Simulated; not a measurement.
Input file for the program:

Input:
```yaml
crystal:
  lattice:
    - [-2.089, 2.089, 6.6653]
    - [2.089, -2.089, 6.6653]
    - [2.089, 2.089, -6.6653]
  atoms:
    - { symbol: La, position: [0.36347, 0.36347, 0.0], spin: 0.0 }
    - { symbol: La, position: [0.63653, 0.63653, 0.0], spin: 0.0 }
    - { symbol: W, position: [0.0, 0.0, 0.0], spin: 2.0 }
    - { symbol: N, position: [0.17899, 0.17899, 0.0], spin: 0.0 }
    - { symbol: N, position: [0.82101, 0.82101, 0.0], spin: 0.0 }
    - { symbol: N, position: [0.0, 0.5, 0.5], spin: 0.0 }
    - { symbol: N, position: [0.5, 0.0, 0.5], spin: 0.0 }
kpoints:
  mp_grid: { grid: [8, 8, 8] }
hamiltonian:
  xc: r2scan
  pseudopotentials: { kind: paw }
magnetization: { spin_polarized: true }
scf:
  occupations: { method: gaussian, width: 0.05 }
relax:
  f_tol: 0.02
  max_steps: 150
  cell: {}
output: { eigenvalues: true, populations: true }
```

Output (shortened):

```
basis.fft_grid_basis auto: the FFT boxes are laid along the combinations [[1, 0, 1], [0, 1, 1], [0, 0, 1]] of the cell's own vectors, 4.178, 4.178 and 7.291 Å …
La: projections on atomic orbitals take those of the free atom [Kr 4d10] 4f0 5s2 5p6 5d1 6s2, of charge +0.00 (hamiltonian.pseudopotentials.projection_atoms) …
Pseudopotential: La, paw, valence charge 11
Pseudopotential: W, paw, valence charge 14
Pseudopotential: N, paw, valence charge 5
Functional definition: r2SCAN
Crystal: 7 atoms, lattice volume = 116.347 Å³
Basis set: ecut = 500 eV, 2977 PW (Γ), FFT grids on a1+a3, a2+a3, a3, exchange–correlation on 128×128×216 points (64 copies of the dense FFT grid, shifted against one another)
Bands: 36, of which v1, the nominal top of the filled ones, is band 28 counted from 1 (27 counted from 0)
Symmetry: 16 space group operations
Space group: I4/mmm (ITA 139), of the structure as read, at distance tolerance 4.9e-5 Å
k-points: 59 of 512
Starting moments: Σ|m| = 2 μB on 1 of 7 sites
Mixer restart at iter 1: flushing history
spin=Collinear: Kerker preconditioning applied to the charge; magnetization (m = ρ↑ − ρ↓) channel mixes plain (no charge-response kernel on spin).
Mixer restart at iter 6: flushing history
WARN: the starting moments were not kept: the SCF closed with an absolute magnetisation of 6.8e-5 μB, where they sum to 2 μB in size (1 site) …
SCF 1 converged in 25 iterations: F = -24472.932049 eV  dr2 = 2.83e-10
relax step   1: F+E_penalty+E_count = -24472.93204922 eV  Δ(F+E_penalty+E_count) = +0.000e0 eV  max|allowed force component| = 2.830e0 eV/Å  Δτ_max = 0.0000 Å  P = -22.021 GPa  Ω = 116.347 Å³  (25 SCF iters, dr2 threshold 1.00e-7 eV, accepted)
Crystal: 7 atoms, lattice volume = 102.469 Å³
Basis set: ecut = 500 eV, 2647 PW (Γ), FFT grids on a1+a3, a2+a3, a3, exchange–correlation on 128×128×216 points (64 copies of the dense FFT grid, shifted against one another)
Starting moments: Σ|m| = 2 μB on 1 of 7 sites; this step starts from the density that it was given
spin=Collinear: Resta preconditioning applied to the charge; magnetization (m = ρ↑ − ρ↓) channel mixes plain (no charge-response kernel on spin).
the search or the solves at the SCF's close seem to have found levels that the self-consistency loop had missed (the run counts 2) …
the starting moments were not kept: the SCF closed with an absolute magnetisation of 6.2e-5 μB, where they sum to 2 μB in size (1 site) …
SCF 2 converged in 15 iterations: F = -24475.175276 eV  dr2 = 3.64e-10
relax step   2: F+E_penalty+E_count = -24475.17527615 eV  Δ(F+E_penalty+E_count) = -2.243e0 eV  max|allowed force component| = 8.387e-1 eV/Å  Δτ_max = 0.1948 Å  P = -3.574 GPa  Ω = 102.469 Å³  energy of the carried Pulay correction = +4.857e-3 eV  (15 SCF …
Crystal: 7 atoms, lattice volume = 97.813 Å³
Basis set: ecut = 500 eV, 2479 PW (Γ), FFT grids on a1+a3, a2+a3, a3, exchange–correlation on 128×128×216 points (64 copies of the dense FFT grid, shifted against one another)
spin=Collinear: Kerker preconditioning applied to the charge; magnetization (m = ρ↑ − ρ↓) channel mixes plain (no charge-response kernel on spin).
spin=Collinear: Resta preconditioning applied to the charge; magnetization (m = ρ↑ − ρ↓) channel mixes plain (no charge-response kernel on spin).
the starting moments were not kept: the SCF closed with an absolute magnetisation of 7.4e-5 μB, where they sum to 2 μB in size (1 site) …
SCF 3 converged in 12 iterations: F = -24475.144064 eV  dr2 = 5.78e-9
relax step   3: F+E_penalty+E_count = -24475.14406437 eV  Δ(F+E_penalty+E_count) = +3.121e-2 eV  max|allowed force component| = 6.392e-1 eV/Å  Δτ_max = 0.0831 Å  P = +6.547 GPa  Ω = 97.813 Å³  energy of the carried Pulay correction = +6.628e-3 eV  (12 SCF …
Crystal: 7 atoms, lattice volume = 100.508 Å³
Basis set: ecut = 500 eV, 2519 PW (Γ), FFT grids on a1+a3, a2+a3, a3, exchange–correlation on 128×128×216 points (64 copies of the dense FFT grid, shifted against one another)
spin=Collinear: Kerker preconditioning applied to the charge; magnetization (m = ρ↑ − ρ↓) channel mixes plain (no charge-response kernel on spin).
the starting moments were not kept: the SCF closed with an absolute magnetisation of 1.1e-6 μB, where they sum to 2 μB in size (1 site) …
SCF 4 converged in 18 iterations: F = -24475.235575 eV  dr2 = 1.57e-11
relax step   4: F+E_penalty+E_count = -24475.23557472 eV  Δ(F+E_penalty+E_count) = -6.030e-2 eV  max|allowed force component| = 3.132e-1 eV/Å  Δτ_max = 0.0341 Å  P = +0.348 GPa  Ω = 100.508 Å³  energy of the carried Pulay correction = +5.594e-3 eV  (18 SCF iters, accepted)
Crystal: 7 atoms, lattice volume = 100.812 Å³
Basis set: ecut = 500 eV, 2543 PW (Γ), FFT grids on a1+a3, a2+a3, a3, exchange–correlation on 128×128×216 points (64 copies of the dense FFT grid, shifted against one another)
spin=Collinear: Kerker preconditioning applied to the charge; magnetization (m = ρ↑ − ρ↓) channel mixes plain (no charge-response kernel on spin).
the starting moments were not kept: the SCF closed with an absolute magnetisation of 1.9e-5 μB, where they sum to 2 μB in size (1 site) …
SCF 5 converged in 12 iterations: F = -24475.249908 eV  dr2 = 4.82e-8
relax step   5: F+E_penalty+E_count = -24475.24990827 eV  Δ(F+E_penalty+E_count) = -1.433e-2 eV  max|allowed force component| = 8.683e-2 eV/Å  Δτ_max = 0.0200 Å  P = +0.059 GPa  Ω = 100.812 Å³  energy of the carried Pulay correction = +5.479e-3 eV  (12 SCF …
Crystal: 7 atoms, lattice volume = 100.908 Å³
Basis set: ecut = 500 eV, 2551 PW (Γ), FFT grids on a1+a3, a2+a3, a3, exchange–correlation on 128×128×216 points (64 copies of the dense FFT grid, shifted against one another)
spin=Collinear: Kerker preconditioning applied to the charge; magnetization (m = ρ↑ − ρ↓) channel mixes plain (no charge-response kernel on spin).
the starting moments were not kept: the SCF closed with an absolute magnetisation of 2.5e-5 μB, where they sum to 2 μB in size (1 site) …
SCF 6 converged in 11 iterations: F = -24475.251021 eV  dr2 = 7.51e-8
relax step   6: F+E_penalty+E_count = -24475.25102053 eV  Δ(F+E_penalty+E_count) = -1.112e-3 eV  max|allowed force component| = 2.632e-2 eV/Å  Δτ_max = 0.0053 Å  P = -0.078 GPa  Ω = 100.908 Å³  energy of the carried Pulay correction = +5.443e-3 eV  (11 SCF …
Crystal: 7 atoms, lattice volume = 100.887 Å³
spin=Collinear: Kerker preconditioning applied to the charge; magnetization (m = ρ↑ − ρ↓) channel mixes plain (no charge-response kernel on spin).
the starting moments were not kept: the SCF closed with an absolute magnetisation of 4.6e-6 μB, where they sum to 2 μB in size (1 site) …
SCF 7 converged in 8 iterations: F = -24475.251092 eV  dr2 = 4.67e-9
relax step   7: F+E_penalty+E_count = -24475.25109165 eV  Δ(F+E_penalty+E_count) = -7.112e-5 eV  max|allowed force component| = 2.969e-3 eV/Å  Δτ_max = 0.0012 Å  P = -0.018 GPa  Ω = 100.887 Å³  energy of the carried Pulay correction = +5.450e-3 eV  (8 SCF …
Crystal: 7 atoms, lattice volume = 100.887 Å³
Basis set: ecut = 500 eV, 2551 PW (Γ), FFT grids on a1+a3, a2+a3, a3, exchange–correlation on 120×120×216 points (64 copies of the dense FFT grid, shifted against one another)
spin=Collinear: Kerker preconditioning applied to the charge; magnetization (m = ρ↑ − ρ↓) channel mixes plain (no charge-response kernel on spin).
the starting moments were not kept: the SCF closed with an absolute magnetisation of 2.6e-8 μB, where they sum to 2 μB in size (1 site) …
SCF 8 converged in 12 iterations: F = -24475.245729 eV  dr2 = 1.64e-12
relax step   8: F+E_penalty+E_count = -24475.24572928 eV  Δ(F+E_penalty+E_count) = +5.362e-3 eV  max|allowed force component| = 3.130e-3 eV/Å  Δτ_max = 0.0000 Å  P = -0.015 GPa  Ω = 100.887 Å³  stress off target by 2.19e-2 GPa  SCF on the basis re-selected at …
the relaxation's final electronic state is not compared with the one that a single-point calculation of its input finds at the relaxed geometry …
SCF converged after 12 iterations
Stability not checked (another_mixer)
Magnetization:  0.0000 μB (28.0000 up, 28.0000 down)
Absolute magnetization: 0.0000 μB (∫|ρ↑−ρ↓|, with the PAW one-centre terms)
Spin contamination: 0.0000 ħ² per cell (⟨S²⟩ above its minimum at these occupations)
Per-site moments (μB) at R_I (Å): [(2.2394238633310333e-10, 1.0108704425702262), (2.2394239430613968e-10, 1.0108704425702248), (-3.2521809240550133e-9, 0.8205335775780228), (1.627321788340861e-9, 0.8533967136890414), (1.6273218804686913e-9, …
Free energy (F): -24475.245729 eV
Harris-Foulkes:  -24475.245729 eV  (|F-HF|=3.64e-12)
Internal energy: -24475.244715 eV  (E = F + TS)
E sigma→0 (E₀):  -24475.245222 eV
Entropy (-TS):   -0.001014 eV (-0.145 meV/atom)
Fermi energy:    13.402372 eV
--- Per-component energies (eV) ---
  E_band       = -140.252202
  E_kinetic    = 1357.214351
  E_local      = -2497.183280  (includes V_loc(G=0)·N_el)
  E_nonlocal   = 367.976684
  E_hartree    = 920.032691
  E_xc         = -754.736150
  E_vxc        = -921.699963  (∫ρ·V_xc dr)
  E_paw        = -19982.579908  (= ΣΔE_a)
  E_vpaw       = -335.465300  (= ΣTr[D̂ρ^β])
  E_aug_tail   = 0.000024  (compensation charges beyond the density's cutoff)
  E_vtau       = 48.839943  (kinetic-family band-sum trace: ∫τ·v_τ [+ j·A + Jᵃ·Aᵃ] dr)
  E_ewald      = -3885.399944
  E_core_change = -0.569182  (= ΣΔE_core)
  E_smearing   = -0.001014  (= −TS)
  E_closure    =  0.000000  (closes the sum)
  Σ components = -24475.245729   (vs F -24475.245729, Δ=0.00e0)
--- Forces (eV/Å), atoms counted from 1 ---
  atom   1  La     0.00000000     0.00000000    -0.00313007
  atom   2  La     0.00000000     0.00000000     0.00313007
  atom   3  W      0.00000000     0.00000000     0.00000000
  atom   4  N      0.00000000     0.00000000    -0.00063693
  atom   5  N      0.00000000     0.00000000     0.00063693
  atom   6  N      0.00000000     0.00000000     0.00000000
  atom   7  N      0.00000000     0.00000000     0.00000000
  max |Σ_I F_I| component: 8.67e-19 eV/Å
--- Stress (GPa, compression-positive) ---
       -0.021942       0.000000       0.000000
        0.000000      -0.021942       0.000000
        0.000000       0.000000      -0.000428
  P = ⅓ Tr σ = -0.0148 GPa (-0.148 kbar)
--- Band table (eV; the first three rows and the last of 118) ---
  k-point 0 ↑: bands = ["-63.2067", "-26.8378", "-26.8378", "-26.7016", "-18.9798", "-18.8105", "-4.2294", "-2.2481", "-2.1873", "-2.1873", "-2.0314", "-2.0314", "-1.6706", "-1.5818", "0.7011", "0.7466", "9.8172", "9.9429", "9.9429", "10.2528", "10.5767", …
  k-point 1 ↑: bands = ["-63.2066", "-26.8430", "-26.8425", "-26.7005", "-18.9570", "-18.8076", "-4.0358", "-2.7192", "-2.6131", "-2.3509", "-2.2766", "-1.9415", "-1.1520", "-0.9348", "0.7355", "0.9202", "9.0652", "9.4675", "9.7757", "9.9681", "9.9957", …
  k-point 2 ↑: bands = ["-63.2065", "-26.8549", "-26.8541", "-26.6980", "-18.9042", "-18.8003", "-3.5514", "-3.2147", "-2.8394", "-2.6891", "-2.4842", "-1.8993", "-0.5159", "-0.3459", "0.5938", "1.1478", "8.0918", "8.7160", "8.7433", "8.9974", "9.4494", …
  k-point 58 ↓: bands = ["-63.2067", "-26.8378", "-26.8378", "-26.7017", "-18.9223", "-18.8693", "-4.1034", "-2.8240", "-2.2660", "-2.2660", "-1.9442", "-1.9442", "-1.5824", "-0.6981", "0.0249", "0.8074", "9.8478", "9.9184", "9.9184", "10.6865", "10.9296", …
--- Relaxed structure (7 steps of the walk, 6 accepted, 1 SCFs on fresh bases) ---
  F+E_penalty+E_count = -24475.24572928 eV   max|allowed force component| = 3.130e-3 eV/Å   (the final SCF, on the basis selected at the relaxed cell)
  cell:  # Å, volume = 100.8870 Å³
    - [-1.9891723092800553, 1.9891723092800555, 6.374266470340886]
    - [1.9891723092800553, -1.9891723092800555, 6.374266470340886]
    - [1.9891723092800553, 1.9891723092800555, -6.374266470340886]
  atoms:
    - { symbol: La, position: [0.35450632251994674, 0.35450632251994674, 0.0] }
    - { symbol: La, position: [0.6454936774800533, 0.6454936774800533, 0.0] }
    - { symbol: W, position: [1.2083587057328083e-18, 1.2083587057328083e-18, 0.0] }
    - { symbol: N, position: [0.16228067399286192, 0.16228067399286192, 0.0] }
    - { symbol: N, position: [0.8377193260071379, 0.8377193260071379, 0.0] }
    - { symbol: N, position: [1.2083587057328083e-18, 0.5, 0.5] }
    - { symbol: N, position: [0.49999999999999994, 1.2083587057328085e-18, 0.49999999999999994] }
--- Löwdin populations: 7 sites ---
  site symbol       q [e]    m [muB]
     0     La     10.2371     0.0000
     1     La     10.2371     0.0000
     2      W     12.4892     0.0000
     3      N      5.7320     0.0000
     4      N      5.7320     0.0000
     5      N      5.6953     0.0000
     6      N      5.6953     0.0000
  spilling = 0.003250 (of n_electrons = 56.000000)
```

Cost: very roughly 7 core-minutes on shared cores.

The start of the workflow was typed in or built on a structure type; neither database checked (COD, Materials Project) lists it. Whether it is the stable phase at ambient conditions was not checked. The cell was relaxed with r²SCAN under the symmetry of its start; its stability against distortions is not shown here. The workflow began spin-polarised and lost its moments. Spin–orbit coupling is left out wherever it is not named.

Potentials: the later of the program's two PAW sets.

The program is a plane-wave DFT code.
